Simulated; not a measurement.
## Energy ranking of MnO2 structures

Theory: DFT PBE, scalar-relativistic, plane waves, PAW. Settings: cutoff 420 eV, Γ-centred meshes spaced at most about 0.3 Å⁻¹, and about 0.25 Å⁻¹ or finer for metals (2π included), Gaussian smearing. Spin is collinear in cells that carry moments; the others ran without spin or lost their moments.

Energies over the elements count from the elements' standard structures at the same level (O₂ as a molecule), with no fitted energy shifts.

Temperature and zero-point effects are left out. Larger cells and other orderings weren't all tried, so the list isn't exhaustive. For metals, differences of a few meV/atom aren't resolved. Weakly bound directions are ill-defined at this level, which has no dispersion term (R-3m, P-3m1, P-1, P6_3/mmc), and this can change margins and order among such cells. Kohn–Sham gaps at this level usually fall short of measured ones. In such compounds of Mn a zero gap at this level may well be an artefact, since no Hubbard U is applied. The magnetic state reached may not be the lowest.

Invented guesses and database cells were relaxed alike, and ends that match in structure, energy and magnetic state were merged. ΔE counts from the first row. Coordination counts O atoms around Mn (those within 1.25 times the shortest such distance or 1.15 times the sum of covalent radii). The ends were matched against large subsets of the Crystallography Open Database and the Materials Project, so a missing match doesn't prove that a structure is unreported.

| # | reached from | type and space group | atoms | Å³/atom | coordination | ΔE (meV/atom) | gap on mesh (eV) | moments | in databases |
| --- | --- | --- | --- | --- | --- | --- | --- | --- | --- |
| 1 | CaCl2 type (P4_2/mnm), changed on relaxing | P-42_1m (No. 113) | 12 | 9.4 | Mn 6 | 0 | 0.67 | opposed, 2.2 μB | loose match only |
| 2 | a Materials Project cell | rutile, P4_2/mnm (No. 136) | 6 | 9.4 | Mn 6 | 2 | 0.00 | opposed, 2.2 μB | Materials Project, matches COD |
| 3 | MgCl2 type (R-3m) | cadmium chloride, R-3m (No. 166) | 3 | 12.8 | Mn 6 | 38 | 1.03 | parallel, 2.5 μB | matches a Materials Project cell |
| 4 | HfSe2 type (P-3m1) | cadmium iodide, P-3m1 (No. 164) | 3 | 13.0 | Mn 6 | 38 | 1.03 | parallel, 2.5 μB | matches a Materials Project cell |
| 5 | VS2 type (P-1) | P-1 (No. 2) | 3 | 13.5 | Mn 6 | 38 | 1.05 | parallel, 2.5 μB | matches a Materials Project cell |
| 6 | random cell | P6_3/mmc (No. 194) | 6 | 13.5 | Mn 6 | 38 | 1.05 | parallel, 2.5 μB | matches a Materials Project cell |
| 7 | CaCl2 type (P4_2/mnm) | rutile, P4_2/mnm (No. 136) | 6 | 9.0 | Mn 6 | 241 | 0.00 | none | loose match only |

The first two are tied within the noise. The first: Space group P-42_1m (No. 113), tetragonal, a = 4.433 Å, c = 2.866 Å. Around Mn lie 6 O at 1.87–1.92 Å; O has 3 Mn at 1.87–1.92 Å. The opposed moments need a cell of 12 atoms. Its energy over the elements is −1.676 eV/atom. Whether it is stable depends on the other phases of the system, which aren't compared here. 

Space group P-42_1m (No. 113). a = 4.433 Å, b = 4.433 Å, c = 2.866 Å, α = 90.00°, β = 90.00°, γ = 90.00°
| atom | site | symmetry | x | y | z |
| --- | --- | --- | --- | --- | --- |
| Mn | 2c | 2.mm | 0.5000 | 0.0000 | 0.2532 |
| O | 4e | ..m | 0.3057 | 0.1943 | 0.7491 |

The second: Space group P4_2/mnm (No. 136), tetragonal, a = 4.424 Å, c = 2.871 Å. Mn has 6 O at 1.89–1.90 Å; O has 3 Mn at 1.89–1.90 Å. Counting O atoms around Mn, the first and the second both have Mn 6. The first is the arrangement of the second in a distorted form. Cells relaxed within their symmetry can be saddle points.

```
Mn O
1.0
     3.12848   -3.12848    0.00000
     3.12848    3.12848    0.00000
     0.00000    0.00000    2.87122
Mn O
2 4
Direct
  0.50000 0.50000 0.50000
  0.00000 0.00000 0.00000
  0.69563 0.69563 0.00000
  0.80437 0.19563 0.50000
  0.30437 0.30437 0.00000
  0.19563 0.80437 0.50000
```

Some candidate types were left out of the draw beforehand, so a known form may be missing.
